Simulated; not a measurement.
### Question
MgSb2O6 in space group P4_2/mnm (No. 136; Mg on 2a, Sb on 4e, O on 8j, O on 4f) is relaxed with r²SCAN (plane waves, PAW). What lattice parameters of the conventional cell result?

### Answer
a = 4.667 Å, c = 9.265 Å.

### Question
Give the free coordinates with the occupied sites.

### Answer
In one choice of origin and axes:

```tsv
atom	site	symmetry	x	y	z
Mg	2a	m.mm	0.0000	0.0000	0.0000
Sb	4e	2.mm	0.0000	0.0000	0.3323
O	8j	..m	0.3016	0.3016	0.3280
O	4f	m.2m	0.3101	0.3101	0.0000
```

### Question
Is it a metal or does it have a gap at this level?

### Answer
A gap of 2.11 eV, direct.

The workflow started from a Materials Project entry (that database holds measured and hypothetical structures alike); the Crystallography Open Database files this formula in space group No. 136, but the cells were not matched. Its standing as an ambient phase is unchecked. The r²SCAN relaxation kept the symmetry of its start; its stability against distortions is not shown here. Spin–orbit coupling is left out wherever it is not named.

Potentials: the later of the program's two PAW sets.
